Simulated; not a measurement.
## TeW: computed property card

TeW (CsCl type, Pm-3m), a = 3.319 Å, b = 3.319 Å, c = 3.319 Å, α = 90.00°, β = 90.00°, γ = 90.00°.

Space group Pm-3m (No. 221), CsCl type; conventional cell a = b = c = 3.319 Å, α = β = γ = 90.00°.

Method: plane-wave PAW r²SCAN. Structure relaxed to zero pressure with the same functional. Other levels are named where they apply.

**Cell and energy**

```json
{
  "volume_per_atom": "18.27 Å³",
  "density": "14.15 g/cm³",
  "Formation energy from the elements (no fitted shifts)": "0.88 eV/atom"
}
```

**Electronic structure**

```json
{
 "electronic_character": "metallic (no gap)",
 "Density of states at the Fermi level": "0.66 states/eV per atom (mean over ±0.08 eV)",
 "Gap with spin–orbit coupling": "none (metallic)"
}
```

**Mechanics**

```json
{
  "Bulk modulus (Birch–Murnaghan fit)": "1850 kbar",
  "Pressure derivative B′": "4.8",
  "Elastic constants (relaxed ions, GPa)": "C11 = 359, C12 = 100, C44 = 118",
  "mechanical_stability": "stable (all eigenvalues of C positive)",
  "hill_bulk_and_shear_moduli": "187 and 122 GPa",
  "Young's modulus": "301 GPa",
  "Poisson's ratio": "0.23",
  "debye_temperature_from_the_elastic_constants": "368 K"
}
```

**Charges**

```json
{
  "bader_charges": "W +0.45, Te -0.45 e"
}
```

A made-up cell: these elements were put on the sites of a structure type; neither database checked (COD, Materials Project) lists it. Its standing as an ambient phase is unchecked. The r²SCAN relaxation kept the symmetry of its start; whether a distortion lowers the energy is not shown. The run is not spin-polarised. As this level gives no gap, shear constants depend on the k-mesh and smearing (Fermi–Dirac, 0.1 eV here). The references are the lowest solids computed at this level, not always the standard phases. Scalar-relativistic: spin–orbit coupling is off unless named, which matters more the heavier the elements.

Potentials: the earlier of the program's two PAW sets. The files were generated under PBE; for other functionals the program regenerates the frozen cores, and for LDA and PBEsol the local potential too.
